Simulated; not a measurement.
**Question.** SiO$_{2}$ in space group C222_1 (No. 20; Si on 8c, O on 8c, O on 4b, O on 4a) is relaxed with LDA (plane waves, PAW). What lattice parameters of the conventional cell result?

**Answer.** a = 4.899 Å, b = 8.803 Å, c = 8.135 Å.

**Question.** Give the free coordinates with the occupied sites.

**Answer.** In one choice of origin and axes:

```
atom  site  symmetry       x       y       z
----  ----  --------  ------  ------  ------
Si      8c         1  0.0968  0.3362  0.4372
O       8c         1  0.1515  0.7195  0.0519
O       4b       .2.  0.0000  0.3459  0.2500
O       4a       2..  0.3024  0.0000  0.0000
```

**Question.** Is it a metal or does it have a gap at this level?

**Answer.** A gap of 5.55 eV, direct.

The first step of the workflow began from a Materials Project structure, measured or hypothetical; the Crystallography Open Database files this formula in space group No. 20, but the cells were not matched. It is not the phase usual at ambient conditions (space group No. 92, 152, 154). The LDA relaxation kept the symmetry of its start; phonons on a q-mesh show weakly imaginary modes.

Potentials: the later of the program's two PAW sets.
